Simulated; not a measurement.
Phonons of a relaxed structure of PbSe by density-functional perturbation theory (low response-accuracy setting, no LO–TO term) at Γ and zone-boundary points with q components 0 or ½ of the primitive reciprocal vectors. All values below come from r2SCAN (plane waves to 500 eV, PAW, scalar-relativistic). Γ-centred k-mesh 10×10×10, Fermi–Dirac smearing 0.05 eV. The values are rounded to 5 cm⁻¹; in metals and narrow-gap cells they move by 10 % and more with mesh and smearing.

```
PbSe
1.0
    0.00000     3.08880     3.08880
    3.08880     0.00000     3.08880
    3.08880     3.08880     0.00000
Pb Se
1 1
Direct
  0.00000   0.00000   0.00000
  0.50000   0.50000   0.50000
```

Space group Fm-3m (No. 225), rock salt type.

```
q            wavenumbers (cm⁻¹; i marks imaginary)
-----------  -------------------------------------
Γ                                  0 (×3), 30 (×3)
L (½, 0, 0)            50 (×2), 100, 120 (×2), 145
X (½, ½, 0)               30 (×2), 45, 60 (×2), 75
```

No instability shows at these points (nothing beyond 15i cm⁻¹, the threshold used here). Other wavevectors were not sampled, so this does not prove stability.

No spin polarisation in the result.
